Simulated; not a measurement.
All numbers below come from an electronic-structure code, DFT PBE, scalar-relativistic, plane waves, PAW. Cutoff 420 eV, Γ-centred meshes of about 0.25 Å⁻¹ or finer for metals and 0.3 Å⁻¹ for insulators (2π included), Gaussian smearing. No spin polarisation.

A search for BeSn2S3 relaxed 31 candidates briefly (structure types from databases with the species swapped and random cells on Wyckoff sites, of up to 6 atoms) and refined the best few, then tested the leader with random kicks and phonons.

Formation energies are uncorrected and refer to the elements' standard structures at the same level. The references include grey tin.

**Question.** What did the search find?

**Answer.** Space group Cm (No. 8), monoclinic, a = 18.056 Å, b = 3.640 Å, c = 5.266 Å, β = 100.9°. Around Be lie 3 S at 2.03–2.05 Å; Sn on its first site has 3 S at 2.62–2.63 Å; around Sn on its second site lie 3 S at 2.60–2.68 Å; S on its first site is surrounded by 2 Be at 2.05 Å and 1 Sn at 2.68 Å; around S on its second site lie 1 Be at 2.03 Å and 2 Sn at 2.62 Å; 1 more site not described. It came from a random cell (P1). The next of the refined candidates lies 5 meV/atom higher, a margin that mesh noise or the functional's error could turn. Its energy over the elements is −0.516 eV/atom, and it has a gap of 1.06 eV on the mesh. Its phonons show no mode under −5 cm⁻¹ on the q points computed, but dip to 32i cm⁻¹ between them, so its stability is open. With its atoms moved at random it came back.

```
Be Sn S
1.0
     9.02815   -1.82003    0.00000
     9.02815    1.82003    0.00000
    -0.99632    0.00000    5.17045
Be Sn S
1 2 3
Cartesian
  -0.0653 0.0000 2.7706
  11.3907 0.0000 1.1114
  5.4304 0.0000 3.1820
  8.0394 0.0000 2.5686
  1.9532 0.0000 2.9553
  14.0031 0.0000 1.3797
```

It is the lowest that this search found, not a proven ground state; larger cells weren't tried, and a mixture of other phases may lie lower. No dispersion correction is applied, so the spacing and binding between layers, chains or molecules are poorly described. Kohn–Sham gaps at this level usually fall short of measured ones. The reference form of S is held partly by dispersion forces, which this level lacks. The runs of the search kept here took about 200 CPU minutes on Intel(R) Xeon(R) Platinum 8559C (Emerald Rapids), a shared host. Some types were kept out of the candidates beforehand, so the set may lack a known form.
